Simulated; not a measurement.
Bi:
```
Bi
1.0
    2.26154     1.30570     4.04928
   -2.26154     1.30570     4.04928
    0.00000    -2.61140     4.04928
Bi
2
Direct
  0.23287   0.23287   0.23287
  0.76713   0.76713   0.76713
```

Relaxed with r²SCAN+D4. Special points in fractions of this cell's reciprocal vectors: Γ (0.000, 0.000, 0.000); T (0.500, 0.500, 0.500); H2 (0.764, 0.236, 0.500); H0 (0.500, -0.236, 0.236); L (0.500, 0.000, 0.000); S0 (0.368, -0.368, 0.000); S2 (0.632, 0.000, 0.368); F (0.500, 0.000, 0.500).

### Question
List the band energies nearest the Fermi level at these points for the unnamed program at the r²SCAN+D4 level (PAW).

### Answer
In eV from the Fermi level; about four levels below and three above (degenerate sets whole), none deeper than 8.9 eV; points with the same levels are listed once.

| k | below | above |
|---|---|---|
| Γ | -7.72 -1.79 -1.32 -1.32 | 2.43 2.95 2.95 |
| T | -0.78 -0.72 -0.72 | 0.82 0.82 0.91 |
| H2 | -4.27 -4.13 -0.70 | 0.91 5.16 5.18 |
| L | -1.71 -1.44 -0.36 -0.14 | 0.56 1.17 7.70 |
| S0 | -4.53 -2.66 -2.63 | 2.93 3.10 5.16 |
| F | -4.84 -3.24 -3.02 | 2.52 4.96 5.69 |

Space group R-3m (A7 (α-As type)). The r²SCAN+D4 relaxation kept the symmetry of its start. The pairwise dispersion correction was not fitted to metals. The Fermi level of a semimetal is unsure by some 0.05 eV on such meshes. Spin–orbit coupling is left out wherever it is not named.

Potentials: the later of the program's two PAW sets.
